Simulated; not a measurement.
VN:
```xyz
6
Lattice="3.9018 0.0000 0.0000 0.0000 3.9018 0.0000 0.0000 0.0000 3.9018" Properties=species:S:1:pos:R:3 pbc="T T T"
V      0.0000     1.9509     1.9509
V      1.9509     0.0000     1.9509
V      1.9509     1.9509     0.0000
N      1.9509     0.0000     0.0000
N      0.0000     1.9509     0.0000
N      0.0000     0.0000     1.9509
```
The run is spin-polarised and ferromagnetic, with a small moment of about 0.23 μB on each V atom.

Relaxed with PBEsol. Special points in fractions of this cell's reciprocal vectors: Γ (0.000, 0.000, 0.000); X (0.000, 0.500, 0.000); M (0.500, 0.500, 0.000); R (0.500, 0.500, 0.500).

Q: List the band energies nearest the Fermi level at these points for PBEsol (plane waves, PAW).

A: In eV from the Fermi level; about four levels below and three above (degenerate sets whole), none deeper than 8.9 eV; points with the same levels are listed once.

```csv
k,below,above
Γ ↑,-1.97 -1.97 -1.97 -1.35 -1.35 -1.35,0.17 0.17 0.17
X ↑,-1.58 -1.58 -1.52 -1.52,0.27 0.28 0.28
M ↑,-1.52 -1.19 -0.27 -0.27,0.76 1.34 1.41
R ↑,-0.82 -0.82 -0.82 -0.74 -0.74,0.51 2.17 2.17 2.17
Γ ↓,-1.80 -1.80 -1.80 -1.34 -1.34 -1.34,0.13 0.13 0.13
X ↓,-1.61 -1.49 -1.49 -1.39,0.41 0.44 0.44
M ↓,-1.31 -1.00 -0.05 -0.05,0.70 1.54 1.56
R ↓,-0.71 -0.71 -0.61 -0.61 -0.61,0.69 2.37 2.37 2.37
```

Space group Pm-3m. The start of the workflow was typed in or built on a structure type; neither database checked (COD, Materials Project) lists it. It is not the phase usual at ambient conditions (space group No. 225). Symmetry was held in the PBEsol relaxation; whether a distortion lowers the energy is not shown. Magnetic state: ferromagnetic, the only order run, not a proven ground state. No Hubbard U is applied.

Potentials: the earlier of the program's two PAW sets. The files were generated under PBE; for other functionals the program regenerates the frozen cores, and for LDA and PBEsol the local potential too.
